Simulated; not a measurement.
Here is the system:

ReW:
```yaml
crystal:
  lattice:
    - [3.11840, 0.00000, 0.00000]
    - [0.00000, 3.11840, 0.00000]
    - [0.00000, 0.00000, 3.11840]
  atoms:
    - { symbol: W, position: [0.00000, 0.00000, 0.00000] }
    - { symbol: Re, position: [0.50000, 0.50000, 0.50000] }
```

This is the PBEsol-relaxed structure.

All from PBEsol in a plane-wave PAW code, unless another level is named. Estimate the highest zone-centre frequency.

88 cm⁻¹.

Next, the Debye temperature from the elastic constants?

361 K.

Next, the elastic constants (relaxed ions, GPa)?

C11 = 502, C12 = 281, C44 = 175.

Space group Pm-3m (CsCl type). The cell is a constructed one: a structure type filled with these elements; neither database checked (COD, Materials Project) lists it. Whether it is the stable phase at ambient conditions was not checked. The PBEsol relaxation kept the symmetry of its start; of distortions, only those at the zone centre were tested. No spin polarisation was allowed. As this level gives no gap, shear constants depend on the k-mesh and smearing (Fermi–Dirac, 0.1 eV here). As this level gives no gap, phonon frequencies hold no LO–TO term and depend on the k-mesh and smearing (Fermi–Dirac, 0.1 eV here). Spin–orbit coupling is left out wherever it is not named.

Potentials: the earlier of the program's two PAW sets. The files were generated under PBE; for other functionals the program regenerates the frozen cores, and for LDA and PBEsol the local potential too.
